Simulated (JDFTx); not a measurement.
* **surface**: VPt2(011), V outermost, slab composition V3Pt4
* **bulk**: VPt2, Immm, lattice of mp-12108 (not re-optimised)
* **slab**: 7 atoms in 7 planes, 1x1, 6.9 Å between the outermost planes
* **in-plane cell**: 2.722 × 4.794 Å, 12.51 Å²
* **cell height**: 22.9 Å
* **sampling**: 8×8×1 k mesh, Fermi smearing 0.01 Ha, no spin polarisation

Whether this polymorph is the ambient one wasn't checked. Neither spin polarisation nor a larger cell was tried.

Level of theory: PBE, GBRV ultrasoft potentials, plane waves to 20/100 Ha; code: JDFTx (a modified build). Vacuum. The outer atoms relax from bulk positions, keeping the cell's symmetry; the lattice is not PBE's own optimum in this code, and that strain can shift the moves by a few hundredths of an ångström. Input:

```
lattice \
  5.1442502510 -2.5721251255 0.0000000000 \
  0.0000000000 8.6864607079 0.0000000000 \
  0.0000000000 0.0000000000 43.2747282539
coords-type Lattice
ion Pt 0.3940317150 0.7880634300 -0.0999270370 0
ion Pt 0.1277316860 0.2554633720 -0.0513240220 0
ion Pt 0.5653143780 0.1306287570 0.0513240220 0
ion Pt 0.2990143490 0.5980286980 0.0999270370 0
ion V 0.6752403690 0.3504807380 -0.1512510580 1
ion V 0.8465230320 0.6930460640 0.0000000000 0
ion V 0.0178056950 0.0356113910 0.1512510580 1
ion-species pseudo/pt_pbe_v1.4.upf
ion-species pseudo/v_pbe_v1.4.upf
elec-cutoff 20 100
elec-ex-corr gga-PBE
coulomb-interaction Slab 001
coulomb-truncation-embed 0 0 0
kpoint-folding 8 8 1
elec-smearing Fermi 0.01
lcao-params 10
elec-n-bands 66
electronic-scf nIterations 100 energyDiffThreshold 1e-07
ionic-minimize nIterations 10 energyDiffThreshold 1e-5 knormThreshold 4e-4
dump-name vac.$VAR
dump End State Ecomponents EigStats BandEigs Forces ElecDensity IonicPositions Fillings Kpoints Dtot
```

**Question.** How far do the free atoms of the upper face move along the normal, and how much energy is released?

**Answer.** V (atom 7) -0.18 Å (positive: outward). The free energy falls by 0.291 eV per cell, 186 mJ/m².
